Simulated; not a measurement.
## CeNiC2-type PaMnC₂

Method: PBE, scalar-relativistic; collinear spin; PAW, 420 eV, 10×10×10 k-mesh, Gaussian smearing of 0.05 eV. The datasets are the program's generated set soft_2.

```yaml
crystal:
  lattice:
    - [3.52298, 0.00000, 0.00000]
    - [0.00000, 2.26685, 3.08239]
    - [0.00000, -2.26685, 3.08239]
  atoms:
    - { symbol: Pa, position: [0.00000, 0.99359, 0.99359] }
    - { symbol: Mn, position: [0.50000, 0.40475, 0.40475] }
    - { symbol: C, position: [0.50000, 0.54076, 0.86369] }
    - { symbol: C, position: [0.50000, 0.86369, 0.54076] }
```

The structure was built from a prototype; whether the compound forms in it isn't claimed.

Magnetic state: ferromagnetic, site spin moments Pa -0.08; Mn 0.48 μB.

The run above is the reference. The same cell was run again with other input settings; several of them aren't fit for production, so the rows show the settings' effect and aren't properties of the material.

```tsv
keys changed	outcome	ΔE (meV/atom)	P (GPa)	gap on the mesh (eV)	cell moment (μB)	largest force component (eV/Å)	SCF iterations	rough core-seconds	new warnings
none (reference)	converged	0.0	0.0	metal	0.41	0.003	–	–	–
scf.occupations.method: "gaussian" → "cold"	converged	0.0	0.0	metal	0.41	0.005	19	70	–
hamiltonian.xc: "pbe" → "lda"; basis.xc_grid: 3	converged	–	-11.4	metal	0.28	0.157	15	60	seeded moment not kept
basis.ecutwfc: 420 → "400 eV"; kpoints.mp_grid.grid: [10, 10, 10] → [5, 5, 5]; hamiltonian.pseudopotentials: {"kind": "nc"}	converged	–	0.8	metal	0.00	1.751	22	15	cutoff below recommended; seeded moment not kept
scf.n_extra_bands: 4; accuracy: "medium"	converged	0.0	0.0	metal	0.41	0.003	15	60	moment headroom below auto
```

ΔE is the energy with the smearing extrapolated to zero. It is left out where the change alters the Hamiltonian or the spin treatment. The varied runs start from atomic densities (corrected by the program's trained start where that serves), with the default search for lower states unless a row changes it, while the reference went on from a saved state, so a magnet may end in another state whatever the setting.

(1) What happens with these changes: kpoints.mp_grid.grid: [10, 10, 10] → [5, 5, 5]; accuracy: "high"; crystal.symmetry: {"detect": false}?

(2) What happens with these changes: hamiltonian.dispersion: "d4"?

Answers:

(1) outcome converged, ΔE (meV/atom) -2.4, P (GPa) -0.5, gap on the mesh (eV) metal, cell moment (μB) 0.00, largest force component (eV/Å) 0.098, SCF iterations 19, rough core-seconds 80, new warnings seeded moment not kept.

(2) outcome converged, P (GPa) -4.7, gap on the mesh (eV) metal, cell moment (μB) 0.41, largest force component (eV/Å) 0.019, SCF iterations 15, rough core-seconds 60.

Other pseudopotential files need their own cutoff; where it is too low, pressure and moments show the cutoff and not the files.

The pair part of a dispersion correction pulls inward (a three-body part mostly pushes out), and in metals and ionic crystals with large ions it often overbinds.

2 further runs (cut off, refused for memory, with changed atoms or starts, or in doubt) are left out.

Of the reference: These numbers lack spin–orbit coupling. The run wasn't fully tested for a lower electronic state. Site moments are of spin, integrated over atomic spheres.

Hardware used for the timed runs behind this: 2 threads of Intel Xeon Platinum 8488C (Sapphire Rapids). The hosts were shared, and the program was a development build.
